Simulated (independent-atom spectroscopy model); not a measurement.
# Ce₃IrI₃: ion backscattering

Material: Ce₃IrI₃, density 6.788 g/cm³ (from a DFT-relaxed cell). Simulated ion backscattering from a thin film (Rutherford cross sections with L'Ecuyer screening, mean atomic weights, no energy loss or resonances); ideal resolution, and atoms about as light as the ion give no peak.

Conditions: 2 MeV ⁴He ions, scattering angle 165°.

```csv
energy (keV),assignment,relative intensity,kinematic factor,cross section (b/sr)
1767,I,83.6,0.8833,3.72
1787,Ce,100.0,0.8937,4.45
1843,Ir,58.5,0.9214,7.82
```

Question: How do the shares of the listed intensity compare with the atomic fractions?

Answer: Ce: 41.3 % of the intensity, 42.9 % of the atoms; I: 34.5 % of the intensity, 42.9 % of the atoms; Ir: 24.2 % of the intensity, 14.3 % of the atoms. The Rutherford cross section grows roughly as Z².
